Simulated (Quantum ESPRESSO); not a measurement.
```
NaF2H
1.0
    1.69729     0.97993     4.57083
   -1.69729     0.97993     4.57083
    0.00000    -1.95986     4.57083
Na H F
1 1 2
Direct
  0.00000   0.00000   0.00000
  0.50000   0.50000   0.50000
  0.58292   0.58292   0.58292
  0.41708   0.41708   0.41708
```
Geometry: a computed entry of the Materials Project; it was not checked against measured cells. It is NaHF2 in R-3m; whether this form has been observed was not checked. Stability against distortions was not tested.

A lattice sum over point charges, one formal value an element (Na +1, H +1, F -1), with no Sternheimer factor, costs far less than a self-consistent run. Taken along the main axis of each site's self-consistent tensor, it gives:

```
site            V along that axis, point charges (a.u.)
--------------  ---------------------------------------
Na (atom 1)                                       0.017
H (atom 2)                                       -0.390
F (atoms 3, 4)                                    0.173
```

### Question
How do the values of PBE PAW (JTH datasets; density from pw.x of a modified build of Quantum ESPRESSO, gradients reconstructed from it by a script) compare?

### Answer
```csv
site,"Vzz, PAW (a.u.)",PAW over point charges
Na,0.050,2.9
H,0.091,-0.2
F,1.072,6.2
```
Along that axis the sign differs on H.  Cores are frozen. Against all-electron runs on small test molecules, this scheme's |Vzz| missed by −3 to +1 % on H, −6 to +4 % (−29 % in KF) on F. Na had no test against all-electron runs.
